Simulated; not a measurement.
**Stress against strain in TiSb**

```
CELL_PARAMETERS angstrom
4.10330 0.00000 0.00000
-2.05165 3.55356 0.00000
0.00000 0.00000 6.28360
ATOMIC_POSITIONS crystal
Ti 0.00000 0.00000 0.00000
Ti 0.00000 0.00000 0.50000
Sb 0.33333 0.66667 0.25000
Sb 0.66667 0.33333 0.75000
```

Atom numbers follow the list: Ti1, Ti2, Sb3, Sb4.

The cell comes from COD entry 1531830, which wasn't checked; take it as a given geometry.

Spin–orbit coupling is left out, though it moves levels of the heavy atoms by tenths of an eV or more.

Computed with an electronic-structure code, DFT, LDA, all-electron LAPW, scalar-relativistic.

The runs use a Γ-centred 12×12×7 k mesh, Fermi–Dirac smearing of 0.03 eV, basis error target 1 meV/atom, no spin polarisation.

The strain is applied along the Cartesian axes of the cell as listed (the other components stay zero). Fractional coordinates are held (clamped ions).

σ is the change of stress from the unstrained cell, whose pressure is -8.49 GPa (positive in compression); in σ tension is positive, so slopes are stress–strain coefficients at that pressure. In a metal the k mesh adds noise.

Only quantities that a quadratic follows smoothly over the whole series are listed; rougher ones are left out.

```
εxx = εyy  σzz (GPa)  σxx (GPa)
  -0.0200      -2.55      -3.05
   0.0000       0.00       0.00
   0.0100       1.01       1.33
   0.0200       1.88       2.54
```

**Question.** Fit the series and read off the stiffness at zero strain.

**Answer.** Least-squares fits y = p0 + p1 x + p2 x² to the rows give σzz (GPa): p1 = 111, p2 = -830; σxx (GPa): p1 = 140, p2 = -630. So C13 + C23 = 111 GPa and C11 + C12 = 140 GPa, for these axes.

**Question.** One run, at εxx = εyy = -0.0100, is withheld. Predict its row.

**Answer.** The fits give -1.19, -1.46; the run gave -1.18, -1.46.

Cost: 5 timed runs behind this (inputs of 4 atoms) took 78 s to 2.6 min of wall time each (median 79 s), on one thread of Arm Neoverse V1. Launch command: `dft run input.yaml --threads 1 --pin off --max-ram 4096MiB --backend cpu --events-out ev --progress --plain --runs-dir out`. The hosts were shared, and the program was a development build.
